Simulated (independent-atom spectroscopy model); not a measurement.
# X-ray reflectivity of WO₃ / Al₂O₃

Model calculation of the specular X-ray reflectivity by Parratt recursion with Névot-Croce roughness and Henke factors; no beam divergence or background; θ is the grazing angle of incidence, not 2θ. Photon energy 8047.8 eV; layers from the top.

```tsv
layer	density (g/cm³)	thickness (nm)	roughness of its top (nm)
WO₃	7.09	4.07	0.65
Al₂O₃	3.95	substrate	0.53
```

(θ (°), log₁₀ R): (0.100, -0.02), (0.150, -0.03), (0.200, -0.04), (0.250, -0.06), (0.300, -0.43), (0.350, -0.84), (0.400, -1.09), (0.450, -1.30), (0.500, -1.49), (0.550, -1.67), (0.600, -1.85), (0.650, -2.02), (0.700, -2.21), (0.750, -2.39), (0.800, -2.59), (0.850, -2.80), (0.900, -3.01), (0.950, -3.25), (1.000, -3.49), (1.050, -3.73), (1.100, -3.96), (1.150, -4.14), (1.200, -4.24), (1.250, -4.27), (1.300, -4.27), (1.350, -4.27), (1.400, -4.27), (1.450, -4.29), (1.500, -4.33), (1.550, -4.39), (1.600, -4.46), (1.650, -4.55), (1.700, -4.66), (1.750, -4.78), (1.800, -4.92), (1.850, -5.08), (1.900, -5.27), (1.950, -5.47), (2.000, -5.71), (2.050, -5.98), (2.100, -6.31), (2.150, -6.68), (2.200, -7.03), (2.250, -7.14), (2.300, -7.00), (2.350, -6.85), (2.400, -6.75), (2.450, -6.70), (2.500, -6.69), (2.550, -6.71)

The reflectivity stays below one half from 0.3° on. Away from its ends the grid shows 1 minimum deeper than 0.02 in log₁₀ R, and log₁₀ R is -6.7 at 2.55°.
